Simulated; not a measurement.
EuF$_{2}$:
```
CELL_PARAMETERS angstrom
      0.00000     2.90360     2.90360
      2.90360     0.00000     2.90360
      2.90360     2.90360     0.00000
ATOMIC_POSITIONS crystal
  Eu 0.00000 0.00000 0.00000
  F  0.25000 0.25000 0.25000
  F  0.75000 0.75000 0.75000
```
Starting moments (μB, in the order of the atoms Eu F F): 7.0 0.0 0.0.

Relaxed with r²SCAN. Special points in fractions of this cell's reciprocal vectors: Γ (0.000, 0.000, 0.000); X (0.500, 0.000, 0.500); U (0.625, 0.250, 0.625); K (0.375, 0.375, 0.750); L (0.500, 0.500, 0.500); W (0.500, 0.250, 0.750).

Q: List the band energies nearest the Fermi level at these points for r²SCAN (plane waves, PAW).

A: In eV from the Fermi level; about four levels below and three above (degenerate sets whole), none deeper than 8.9 eV; points with the same levels are listed once.

| k | below | above |
|---|---|---|
| Γ ↑ | -0.19 -0.19 -0.19 -0.19 -0.04 | 2.80 2.80 5.58 5.58 5.58 |
| X ↑ | -0.23 -0.20 -0.20 -0.10 | 0.92 3.10 4.21 |
| U ↑ | -0.26 -0.23 -0.20 -0.10 | 1.31 3.39 3.62 |
| L ↑ | -0.22 -0.18 -0.18 -0.13 | 2.92 2.92 3.18 |
| W ↑ | -0.24 -0.23 -0.23 -0.10 | 1.38 3.51 3.80 3.80 |
| Γ ↓ | -7.32 -7.32 -7.32 | 0.48 3.95 3.95 |
| X ↓ | -7.97 -7.97 -7.52 -7.52 -7.27 | 1.50 4.18 5.63 |
| U ↓ | -7.93 -7.74 -7.43 -7.34 | 1.75 4.45 4.73 |
| L ↓ | -8.08 -7.86 -7.58 -7.58 | 3.34 3.98 3.98 |
| W ↓ | -7.76 -7.76 -7.45 -7.34 | 1.77 4.63 4.89 4.89 |

Space group Fm-3m (fluorite). The workflow started from an entry of the Crystallography Open Database (COD). Whether it is the stable phase at ambient conditions was not checked. The r²SCAN relaxation kept the symmetry of its start; its stability against distortions is not shown here. Spin order of the final state: ferromagnetic, the only order run, not a proven ground state. The cell computed holds one magnetic atom, so no antiferromagnetic order was within reach. The 4f shell is in the valence, and the state reached may lie above the lowest one. Other orbital occupations within this spin state were not tried. No Hubbard U is applied. Real EuF$_{2}$ is an insulator: the closed gap here is a failure of the semilocal functional without U, which puts the filled 4f levels too close to the conduction band. The Fermi level of a semimetal is unsure by some 0.05 eV on such meshes. Scalar-relativistic: spin–orbit coupling is off unless named, which matters more the heavier the elements.

Potentials: the later of the program's two PAW sets.
